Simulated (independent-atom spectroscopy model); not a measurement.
## TiSi₂: electron backscattering and penetration

Material: TiSi₂, density 4.02 g/cm³ (nominal value). Simulated by single-scattering Monte Carlo in a thick homogeneous target (6000 tracks per energy, so values carry statistical noise): Dirac partial-wave elastic cross sections of free atoms and continuous slowing down by the Joy-Luo formula, without straggling or secondary electrons. Tracks are followed down to 3 % of the beam energy or 100 eV, whichever is larger.

Input settings:

```yaml
task: "sem"
elements: ["Ti", "Si"]
counts: [1, 2]
density: 4.02   # g/cm^3
beam_energy: [3, 5, 20]   # keV
tilt: 70   # deg
```

Beam tilt 70° from the normal.

```
beam (keV)  backscatter coefficient  mean exit energy / beam energy  depth holding 99 % of tracks (nm)  median deposition depth (nm)  radius holding 90 % of exits (nm)
         3                     0.51                            0.76                                 80                            18                                 57
         5                     0.52                            0.77                                180                            43                                130
        20                     0.52                            0.78                               1900                           480                               1300
```

Run: 0.54 s of CPU time on 1 thread of Intel(R) Xeon(R) Processor @ 2.60GHz (shared host), peak memory 0.87 GiB.
